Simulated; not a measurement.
SiC (wurtzite, P6_3mc) at seven volumes, HSE06 in a plane-wave PAW code, shape and atoms relaxed at each. One row is withheld.

```
V (Å³/atom)  P (GPa)
-----------  -------
9.360          26.33
9.668          16.25
9.977           7.54
10.286          0.00
10.594             ?
10.903        -12.17
11.211        -17.05
```

Task: Fit the shown pressures and predict the withheld one.

Result: P = (3/2)B₀(x^(7/2) − x^(5/2))[1 + (3/4)(B′ − 4)(x − 1)] with x = (V₀/V)^(2/3). Least squares on the six rows gives V₀ = 10.286 Å³/atom, B₀ = 233 GPa, B′ = 3.81. At V = 10.594, x = 0.9805 and P = -6.50 GPa. The run itself gave -6.53 GPa.

The HSE06 relaxation kept the symmetry of its start.

Potentials: the earlier of the program's two PAW sets. The files were generated under PBE; for other functionals the program regenerates the frozen cores, and for LDA and PBEsol the local potential too.
